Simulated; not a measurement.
Input:

TlCl:
```
TlCl
1.0
    3.91746     0.00000     0.00000
    0.00000     3.91746     0.00000
    0.00000     0.00000     3.91746
Tl Cl
1 1
Direct
  0.00000   0.00000   0.00000
  0.50000   0.50000   0.50000
```

This is the PBE+D3(BJ)-relaxed structure.

### Question
All from DFT-PBE+D3(BJ) with PAW potentials, unless another level is named. Give the electronic dielectric constant ε∞ (DFPT).

### Answer
4.98.

### Question
And the Born charges (a third of the trace)?

### Answer
Tl +1.97, Cl -1.97 e.

### Question
Predict the Bader charges.

### Answer
Tl +0.72, Cl -0.72 e.

Space group Pm-3m (CsCl type). Symmetry was held in the PBE+D3(BJ) relaxation; phonons on a q-mesh show weakly imaginary modes. Spin–orbit coupling is left out wherever it is not named.

Potentials: the later of the program's two PAW sets.
